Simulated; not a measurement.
PaMn in the CsCl-type structure

The computed numbers are results of r²SCAN, scalar-relativistic (collinear spin) in a plane-wave PAW code at 500 eV, 10×10×10 k-mesh, Gaussian smearing of 0.05 eV; PAW files: the program's generated set soft_2.

```yaml
crystal:
  lattice:
    - [3.45690, 0.00000, 0.00000]
    - [0.00000, 3.45690, 0.00000]
    - [0.00000, 0.00000, 3.45690]
  atoms:
    - { symbol: Pa, position: [0.00000, 0.00000, 0.00000] }
    - { symbol: Mn, position: [0.50000, 0.50000, 0.50000] }
```

The structure was built from a prototype; whether the compound forms in it isn't claimed.

Magnetic state: ferrimagnetic, site spin moments Pa -0.88; Mn 3.44 μB.

The cell is relaxed to zero pressure at this level.

The cell has space group Pm-3m (read at 0.01 Å). In it the stress is 0.08, 0.08, 0.08, 0.00, 0.00, 0.00 GPa and the largest force component 0.000 eV/Å. Each change below starts from this cell, without further relaxation. Stress is in GPa, positive in compression, in the order xx, yy, zz, yz, xz, xy; energies are counted from the cell above and are free energies with the smearing's entropy, which match forces and stress in a metal.

What stress follows from an engineering strain of 2 % in xx, atoms carried along?

0.20, -1.72, -1.72, 0.00, 0.00, 0.00 GPa; the energy changes by -0.6 meV per cell. Spin moments: Pa -0.91; Mn 3.53 μB.
The stress across the strain changes more than along it (C12 over C11 with clamped atoms), which a stable cubic crystal can't show: the cell is unstable or the mesh too coarse.
The stress changes with the wrong sign for a stable crystal (a clamped-atom constant of about -5.8 GPa), so the cell is unstable against this strain on this mesh; in a metal a finer mesh can change the sign.

1 further change ended in another electronic state and is left out.

The equation of state at this level isn't smooth, a sign that the magnetic state shifts with volume and isn't converged in the mesh. These numbers lack spin–orbit coupling. The run wasn't fully tested for a lower electronic state. Site moments are of spin, integrated over atomic spheres.

Time and hardware: 7 of the runs behind this (inputs of 2 atoms) needed 32 to 69 s of wall time each (median 34 s), on 2 threads (processor not recorded). The program was a development build.
